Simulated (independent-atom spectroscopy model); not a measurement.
Model calculation of the angle-resolved photoelectron peak ratio of a uniform film on a substrate, with effective attenuation lengths from TPP-2M inelastic mean free paths (nominal band gaps) corrected for elastic scattering by the single-scattering albedo, Dirac-Hartree-Slater cross sections, magic-angle geometry in the dipole approximation. Angles are from the surface normal. Film MgF₂ (3.01 g/cm³) on Si (2.33 g/cm³), photon energy 1253.6 eV, peaks F 1s (film) and Si 2s (substrate).

Attenuation lengths: 1.61 nm for the film peak in the film, 2.83 nm for the substrate peak in the film and 2.33 nm in the substrate.

Q: The model is R = R∞·[1 − exp(−d/(L_f cos θ))]/exp(−d/(L_s cos θ)), with L_f and L_s the lengths of the film and substrate peaks in the film, and R∞ = 3.994 the ratio of the two bulk signals. How thick is the film?

```
emission angle (°)  film/substrate ratio
                 0                  1.64
                10                  1.67
                20                  1.75
                30                  1.91
                40                  2.17
                45                  2.37
                50                  2.62
                55                  2.96
```

A: d = 0.64 nm. At normal emission 1 − exp(−d/L_f) = 0.328 and exp(−d/L_s) = 0.798, which gives R ≈ 1.64.
